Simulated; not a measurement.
AgCl:
```
CELL_PARAMETERS angstrom
      0.00000     2.80161     2.80161
      2.80161     0.00000     2.80161
      2.80161     2.80161     0.00000
ATOMIC_POSITIONS crystal
  Ag 0.50000 0.50000 0.50000
  Cl 0.00000 0.00000 0.00000
```

Relaxed with HSE06. Special points in fractions of this cell's reciprocal vectors: Γ (0.000, 0.000, 0.000); X (0.500, 0.000, 0.500); U (0.625, 0.250, 0.625); K (0.375, 0.375, 0.750); L (0.500, 0.500, 0.500); W (0.500, 0.250, 0.750).

### Question
List the band energies nearest the valence-band maximum at these points for plane-wave PAW HSE06.

### Answer
In eV from the valence-band maximum; about four levels below and three above (degenerate sets whole), none deeper than 8.9 eV; … stands for higher levels left out; points with the same levels are listed once.

```json
[
 {"k": "Γ", "below": "-2.74 -2.74 -2.74 -2.74 -2.74 -2.09 -2.09 -2.09", "above": "2.42 …"},
 {"k": "X", "below": "-2.57 -2.29 -2.29 -2.24", "above": "4.08 9.42 …"},
 {"k": "U", "below": "-2.35 -2.11 -1.86 -1.10", "above": "5.29 8.77 …"},
 {"k": "L", "below": "-2.41 -2.41 -1.98 0.00 0.00", "above": "5.73 8.31 …"},
 {"k": "W", "below": "-2.29 -2.21 -2.21 -1.20", "above": "5.84 …"}
]
```

Space group Fm-3m (rock salt). The HSE06 relaxation kept the symmetry of its start. No spin polarisation was allowed. The hybrid was solved on a coarse mesh, the path and, where they were found, the r²SCAN edge points; its band edges are the extreme levels among these. Scalar-relativistic: spin–orbit coupling is off unless named, which matters more the heavier the elements.

Potentials: the later of the program's two PAW sets.
